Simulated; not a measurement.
EuZn$_{2}$Sb$_{2}$:
```
EuZn2Sb2
1.0
    4.50413     0.00000     0.00000
   -2.25207     3.90069     0.00000
    0.00000     0.00000     7.50254
Eu Zn Sb
1 2 2
Cartesian
  0.00000   0.00000   0.00000
  2.25207   1.30023   2.72224
  0.00000   2.60046   4.78029
  2.25207   1.30023   5.50502
  0.00000   2.60046   1.99752
```
The run started spin-polarised and ended ferromagnetic.

Relaxed with r²SCAN. Special points in fractions of this cell's reciprocal vectors: Γ (0.000, 0.000, 0.000); M (0.500, 0.000, 0.000); K (0.333, 0.333, 0.000); A (0.000, 0.000, 0.500); L (0.500, 0.000, 0.500); H (0.333, 0.333, 0.500).

**Question.** List the band energies nearest the Fermi level at these points for DFT-r²SCAN with PAW potentials.

**Answer.** In eV from the Fermi level; about four levels below and three above (degenerate sets whole), none deeper than 8.9 eV; points with the same levels are listed once.

```
k                                  below                above
---  -----------------------------------  -------------------
Γ ↑              -0.35 -0.35 -0.30 -0.22       0.27 0.27 0.44
M ↑        -0.34 -0.34 -0.28 -0.25 -0.15       2.00 2.41 3.66
K ↑  -0.35 -0.35 -0.35 -0.33 -0.33 -0.28       2.22 2.32 2.32
A ↑        -0.31 -0.31 -0.30 -0.13 -0.13       1.50 1.67 1.67
L ↑        -0.34 -0.34 -0.31 -0.21 -0.16       0.26 0.92 1.53
H ↑        -0.34 -0.34 -0.32 -0.32 -0.28       1.30 1.30 2.91
Γ ↓              -0.38 -0.35 -0.35 -0.24  1.44 1.79 2.29 2.29
M ↓              -3.03 -2.70 -2.47 -1.90       0.12 2.45 2.50
K ↓              -4.43 -2.53 -2.53 -2.47       2.55 2.78 2.78
A ↓        -1.29 -1.29 -1.16 -1.16 -0.26       1.38 2.24 2.24
L ↓              -2.95 -2.90 -1.50 -1.31       0.72 0.90 1.90
H ↓              -3.96 -3.23 -2.15 -2.15       1.64 1.64 3.63
```

Space group P-3m1. The first step of the workflow began from a Materials Project structure, measured or hypothetical; the Crystallography Open Database copy checked does not list it. Its standing as an ambient phase is unchecked. The r²SCAN relaxation kept the symmetry of its start; its stability against distortions is not shown here. The final state is ferromagnetic, the only order run, not a proven ground state. The cell computed holds one magnetic atom, so no antiferromagnetic order was within reach. Caveat: open 4f shells can settle in a state that is not the lowest. Other orbital occupations within this spin state were not tried. No Hubbard U is applied. Spin–orbit coupling is left out wherever it is not named.

Potentials: the later of the program's two PAW sets.
